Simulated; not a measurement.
A starting guess for GaP:

```
CELL_PARAMETERS angstrom
      0.00000     2.69884     2.69884
      2.69884     0.00000     2.69884
      2.69884     2.69884     0.00000
ATOMIC_POSITIONS crystal
  P  0.75000 0.75000 0.75000
  Ga 0.00000 0.00000 0.00000
```

### Question
What pressure does the unnamed program at the r²SCAN level (PAW) find here?

### Answer
2.8 GPa.

### Question
Cell and atoms are relaxed under the start's symmetry. What changes?

### Answer
The volume grows by 3.0 % and the energy changes by -5 meV/atom; space group F-43m. Structure at the end of this first relaxation, on an 8×8×8 k-mesh:
```
CELL_PARAMETERS angstrom
      0.00000     2.72527     2.72527
      2.72527     0.00000     2.72527
      2.72527     2.72527     0.00000
ATOMIC_POSITIONS crystal
  P  0.75000 0.75000 0.75000
  Ga 0.00000 0.00000 0.00000
```

The cell was relaxed with r²SCAN under the symmetry of its start. Spin–orbit coupling is left out wherever it is not named.

Potentials: the later of the program's two PAW sets.
